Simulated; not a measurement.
A starting guess for CdO:

```
CELL_PARAMETERS angstrom
      2.69248     0.00000     0.00000
      0.00000     2.69248     0.00000
      0.00000     0.00000     2.69248
ATOMIC_POSITIONS crystal
  Cd 0.00000 0.00000 0.00000
  O  0.50000 0.50000 0.50000
```

What pressure does plane-wave PAW PBE find here?

61.2 GPa.

Cell and atoms are relaxed under the start's symmetry. What changes?

The volume grows by 29.1 % and the energy changes by -424 meV/atom; space group Pm-3m. Structure at the end of this first relaxation, on a coarse k-mesh:
```
CELL_PARAMETERS angstrom
      2.93208     0.00000     0.00000
      0.00000     2.93208     0.00000
      0.00000     0.00000     2.93208
ATOMIC_POSITIONS crystal
  Cd 0.00000 0.00000 0.00000
  O  0.50000 0.50000 0.50000
```

A made-up cell: these elements were put on the sites of a structure type; neither database checked (COD, Materials Project) lists it. It is not the phase usual at ambient conditions (space group No. 225). The PBE relaxation kept the symmetry of its start; its stability against distortions is not shown here.

Potentials: the later of the program's two PAW sets.
